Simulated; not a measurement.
## Computed properties of Eu

Eu:
```
Eu
1.0
    0.00000     4.13792     4.13792
    4.13792     0.00000     4.13792
    4.13792     4.13792     0.00000
Eu
2
Direct
  0.25000   0.25000   0.25000
  0.00000   0.00000   0.00000
```
Starting moments (μB, in the order of the atoms Eu Eu): 8.0 8.0.

Space group Fd-3m (No. 227), diamond; conventional cell a = b = c = 8.2758 Å, α = β = γ = 90.00°.

Method: plane-wave PAW PBE. Geometry: relaxed at this level of theory. Other levels are named where they apply.

### Cell and energy

- Volume per atom: 70.85 Å³
- Density: 3.56 g/cm³

### Electronic structure

Electronic character: metallic (no gap)
Density of states at the Fermi level: 1.7 states/eV per atom (mean over ±0.08 eV)

### Magnetism

- Magnetic order = ferromagnetic
- Net moment = 8.05 μB per atom

### Mechanics

Bulk modulus (Birch–Murnaghan fit): 2.9 GPa

A made-up cell: these elements were put on the sites of a structure type; neither database checked (COD, Materials Project) lists it. It is not the phase usual at ambient conditions (space group No. 229). Symmetry was held in the PBE relaxation; its stability against distortions is not shown here. The final state is ferromagnetic, chosen from 4 collinear starts compared on coarse meshes (ties went to the first, and starts can fall back to one state), not a proven ground state. The 4f shell is in the valence, and the state reached may lie above the lowest one. No Hubbard U is applied. Scalar-relativistic: spin–orbit coupling is off unless named, which matters more the heavier the elements.

Potentials: the later of the program's two PAW sets.
